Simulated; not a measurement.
**PaPtGe (BaPtSb-type structure)**

Method: PBEsol, scalar-relativistic; collinear spin; PAW, 420 eV, Γ-centred 8×8×8 mesh, 0.05 eV Gaussian smearing. The datasets are the program's generated set soft_2.

Space group P-6m2 (No. 187). a = 4.306 Å, b = 4.306 Å, c = 3.637 Å, α = 90.00°, β = 90.00°, γ = 120.00°
```tsv
atom	site	symmetry	x	y	z
Pa	1a	-6m2	0.0000	0.0000	0.0000
Pt	1f	-6m2	0.6667	0.3333	0.5000
Ge	1d	-6m2	0.3333	0.6667	0.5000
```

The structure was built from a prototype; whether the compound forms in it isn't claimed.

Magnetic state: non-magnetic, site spin moments none.

The cell above was scaled in volume, and shape and atoms were relaxed at each volume within its symmetry. Energies are counted from the cell above.

The cell is relaxed to zero pressure at this level.

```csv
V (Å³/atom),ΔE (meV/atom),P (GPa)
18.69,15.1,6.4
19.08,?,?
19.47,0.0,0.0
19.86,3.4,-2.7
20.25,13.2,-5.3
```

Task: Fill in the withheld row.

Result: ΔE (meV/atom): 3.6, P (GPa): 3.1.

Task: What do the points give for the equilibrium volume, the bulk modulus and its pressure derivative (third-order Birch–Murnaghan)?

Result: V0 = 19.47 Å³/atom, B0 = 145 GPa, B0′ isn't fixed: the energies give 4.1, and a fit of the pressures differs by over 0.35.

B0·V0 = 145.0 GPa × 19.47 Å³ = 17.63 eV/atom sets the scale: near the minimum ΔE ≈ ½ B0 V0 x², with x = V/V0 − 1, and a pressure of 1.5 GPa squeezes the volume by about 1 %. At the ends of the curve: x = −4.0 % predicts 14.1 meV/atom and the run gives 15.1; x = +4.0 % predicts 14.1 meV/atom and the run gives 13.2. The lopsidedness is anharmonic: atoms resist being pushed together more than being pulled apart.

For elements this heavy, spin–orbit coupling would shift levels and gaps; it isn't included here. The run wasn't fully tested for a lower electronic state. The starting moments died out; a magnetic state reached from other starts isn't excluded. The run is a metal.

Of two of the runs behind this (inputs of 3 atoms), the shorter needed 30 s of wall time and the longer 36 s, on 4 threads of Arm Neoverse V1. Among them: PBEsol fixed-volume relaxation, 30 s. Launch command: `dft run input.yaml --threads 4 --pin off --max-ram 4096MiB --backend cpu --events-out ev --progress --plain --runs-dir out`. The hosts were shared, and the program was a development build.
